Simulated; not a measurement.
LiTl (CsCl type, Pm-3m) is relaxed with plane-wave PAW PBE. What lattice parameters of the conventional cell result?

a = 3.500 Å.

The workflow started from an entry of the Crystallography Open Database (COD). Its standing as an ambient phase is unchecked. Symmetry was held in the PBE relaxation; its stability against distortions is not shown here. Scalar-relativistic: spin–orbit coupling is off unless named, which matters more the heavier the elements.

Potentials: the later of the program's two PAW sets.
